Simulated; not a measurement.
## Data sheet: Li2CN2 (DFT)

Li₂CN₂:
```cif
data_C2Li4N4
_chemical_formula_sum 'N4 C2 Li4'
_space_group_name_H-M_alt 'I4/mmm'
_space_group_IT_number 139
_space_group_name_Hall '-I 4 2'
_cell_length_a 3.70534
_cell_length_b 3.70534
_cell_length_c 8.71949
_cell_angle_alpha 90.000
_cell_angle_beta 90.000
_cell_angle_gamma 90.000
loop_
_atom_site_label
_atom_site_type_symbol
_atom_site_symmetry_multiplicity
_atom_site_Wyckoff_symbol
_atom_site_fract_x
_atom_site_fract_y
_atom_site_fract_z
_atom_site_occupancy
N1 N 4 e 0.00000 0.00000 0.14180 1
C1 C 2 a 0.00000 0.00000 0.00000 1
Li1 Li 4 d 0.00000 0.50000 0.25000 1
```
(The calculation used a cell of 5 atoms; values per cell refer to that cell.)

Space group I4/mmm (No. 139); conventional cell a = b = 3.705 Å, c = 8.719 Å, α = β = γ = 90.00°.

Method: PBE (plane waves, PAW). Structure relaxed to zero pressure with the same functional. Other levels are named where they apply.

**Cell and energy**

```
Item                                                             Value
-----------------------------------------------------  ---------------
Volume per atom                                               11.97 Å³
Density                                                     1.50 g/cm³
Formation energy from the elements (no fitted shifts)  -65 kJ/mol-atom
```

**Electronic structure**

```
Item                                                     Value
-----------------------  -------------------------------------
Band gap                                      3.75 eV (direct)
Valence-band maximum                                      at M
Conduction-band minimum                                   at M
Electron effective mass  0.57, 0.57, 2.4 mₑ (principal values)
```

**Mechanics**

```
Property                              Result
----------------------------------  --------
Bulk modulus (Birch–Murnaghan fit)  45.6 GPa
Pressure derivative B′                   3.8
```

The workflow started from an entry of the Crystallography Open Database (COD). Whether it is the stable phase at ambient conditions was not checked. Symmetry was held in the PBE relaxation; its stability against distortions is not shown here. The references are the lowest solids computed at this level, not always the standard phases (solids in place of the gases).

Potentials: the later of the program's two PAW sets.
